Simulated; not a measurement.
SnO2 in space group P4_2/nmc (No. 137; Sn on 2a, O on 4d) at seven volumes, r²SCAN (plane waves, PAW), shape and atoms relaxed at each. One row is withheld.

| V (Å³/atom) | P (GPa) | gap on the k-mesh (eV) |
|---|---|---|
| 10.373 | 18.86 | 2.30 |
| 10.714 | 11.28 | 2.07 |
| 11.056 | ? | ? |
| 11.398 | 0.01 | 1.70 |
| 11.740 | -4.05 | 1.56 |
| 12.082 | -7.29 | 1.44 |
| 12.424 | -9.66 | 1.33 |

Problem. Fit the shown pressures and predict the withheld one.

Solution. P = (3/2)B₀(x^(7/2) − x^(5/2))[1 + (3/4)(B′ − 4)(x − 1)] with x = (V₀/V)^(2/3). Least squares on the six rows gives V₀ = 11.397 Å³/atom, B₀ = 149 GPa, B′ = 6.39. At V = 11.056, x = 1.0205 and P = 4.99 GPa. The run itself gave 5.05 GPa.

Problem. Do the same for the gap.

Solution. A parabola in y = ln(V/V₀) gives E_g = 1.70 + (-5.3)y + (11)y² eV; at y = -0.0304 that is 1.87 eV. The run gave 1.87 eV.

The cell is a constructed one: a structure type filled with these elements; neither database checked (COD, Materials Project) lists it. It is not the phase usual at ambient conditions (space group No. 136). Symmetry was held in the r²SCAN relaxation. At this level the phase is mechanically unstable. Scalar-relativistic: spin–orbit coupling is off unless named, which matters more the heavier the elements.

Potentials: the later of the program's two PAW sets.
